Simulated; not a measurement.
hypothetical CrCuO2 (chalcopyrite)

```xyz
8
Lattice="-2.1940 2.1940 4.7011 2.1940 -2.1940 4.7011 2.1940 2.1940 -4.7011" Properties=species:S:1:pos:R:3 pbc="T T T"
Cu     0.0000     0.0000     0.0000
Cu     0.0000     2.1940     2.3505
Cr     0.0000     0.0000     4.7011
Cr     2.1940     0.0000     2.3505
O      1.2197     1.0970     1.1753
O      0.9744     1.0970     5.8764
O      1.0970    -0.9744     3.5258
O      1.0970     3.1684    -1.1753
```

Equation-of-state scan: isotropic scaling of the cell above, V₀ being its volume. The atoms relax within the cell's symmetry.

Calculation: PBEsol (plane waves to 420 eV, PAW, scalar-relativistic). k mesh 14×14×14 (Γ-centred), Fermi-Dirac smearing 0.05 eV. E stands for the smeared free energy. Stress and pressure are positive under compression. With the shape held, the modulus is that of even scaling; a crystal free to change shape is softer. CrCuO2 is run spin-polarised and with no Hubbard U. CrCuO2 was placed on the chalcopyrite prototype; in this space group it isn't among the measured cells at hand, so it is a hypothetical phase, unless it forms under other conditions. CrCuO2 was relaxed with its symmetry unable to fall. Relaxed CrCuO2 ends ferromagnetic. Other magnetic orders were not checked, so this need not be the ground state. ΔE is measured from the relaxed starting cell.

The scan covers V/V₀ from 0.840 to 1.160 in 13 points.

What pressure does the cell carry at V/V₀ = 0.840?

39.4 GPa.

What is ΔE at V/V₀ = 1.160?

102 meV/atom.

What is ΔE at V/V₀ = 0.840?

190 meV/atom.

(A scan under strain: stresses follow from slopes of the energy per volume, elastic moduli from its curvatures.)
